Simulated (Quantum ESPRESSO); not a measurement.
Field gradients of KP(HO)₂ from a PBE PAW density (pw.x of a modified build of Quantum ESPRESSO, JTH datasets) with the all-electron reconstruction of Petrilli and co-workers. The input of pw.x:

```
&CONTROL
  calculation = 'scf'
  prefix = 'x'
  pseudo_dir = './pseudo'
  outdir = './out'
  tprnfor = .true.
/
&SYSTEM
  ibrav = 0
  nat = 12
  ntyp = 4
  ecutwfc = 60
  ecutrho = 240
  occupations = 'fixed'
  nbnd = 32
/
&ELECTRONS
  conv_thr = 1e-11
/
ATOMIC_SPECIES
K 39.098 K.GGA_PBE-JTH.UPF
H 1.008 H.GGA_PBE-JTH.UPF
P 30.974 P.GGA_PBE-JTH.UPF
O 15.999 O.GGA_PBE-JTH.UPF
CELL_PARAMETERS angstrom
    3.706775000000    -3.726150000000     0.000000000000
    3.706775000000     3.726150000000     0.000000000000
   -3.109328000000     0.000000000000     6.592420000000
ATOMIC_POSITIONS crystal
K      0.356980000000     0.643020000000     0.250000000000
K      0.643020000000     0.356980000000     0.750000000000
H      0.810930000000     0.930530000000     0.100840000000
H      0.189070000000     0.069470000000     0.899160000000
H      0.069470000000     0.189070000000     0.399160000000
H      0.930530000000     0.810930000000     0.600840000000
P      0.817800000000     0.182200000000     0.250000000000
P      0.182200000000     0.817800000000     0.750000000000
O      0.832720000000     0.405740000000     0.160020000000
O      0.167280000000     0.594260000000     0.839980000000
O      0.594260000000     0.167280000000     0.339980000000
O      0.405740000000     0.832720000000     0.660020000000
K_POINTS automatic
5 5 4 0 0 0
```
Geometry: a computed entry of the Materials Project; it was not checked against measured cells. It is KP(HO)2 in C2/c; whether this form has been observed was not checked. Stability against distortions was not tested. Forces on the atoms reach 0.26 eV/Å at this level.

Vzz is the sum of three terms, each taken along its main axis: the smooth valence density, the ions (nucleus and frozen core) with the augmentation charges of all other spheres, and the all-electron minus smooth density in the atom's own sphere. The split hangs on the datasets.  Cores are frozen. Against all-electron runs on small test molecules, this scheme's |Vzz| missed by +10 % on K, −3 to +1 % on H, −2 to +6 % on O. P had no test against all-electron runs.

```
site                     smooth valence density  ions and other spheres  own sphere  Vzz (a.u.)
-----------------------  ----------------------  ----------------------  ----------  ----------
K (atoms 1, 2)                            0.025                  -0.017  (withheld)  (withheld)
H (atoms 3, 4, 5, 6)                     -0.456                   0.613  (withheld)  (withheld)
P (atoms 7, 8)                           -0.481                   0.438  (withheld)  (withheld)
O (atoms 9, 10, 11, 12)                  -0.214                   0.428  (withheld)  (withheld)
```

Q: Some entries are withheld; supply them.

A: 
- K (atoms 1, 2), own sphere: 0.110
- K (atoms 1, 2), Vzz (a.u.): 0.119
- H (atoms 3, 4, 5, 6), own sphere: -0.001
- H (atoms 3, 4, 5, 6), Vzz (a.u.): 0.156
- P (atoms 7, 8), own sphere: -0.108
- P (atoms 7, 8), Vzz (a.u.): -0.152
- O (atoms 9, 10, 11, 12), own sphere: 0.554
- O (atoms 9, 10, 11, 12), Vzz (a.u.): 0.768
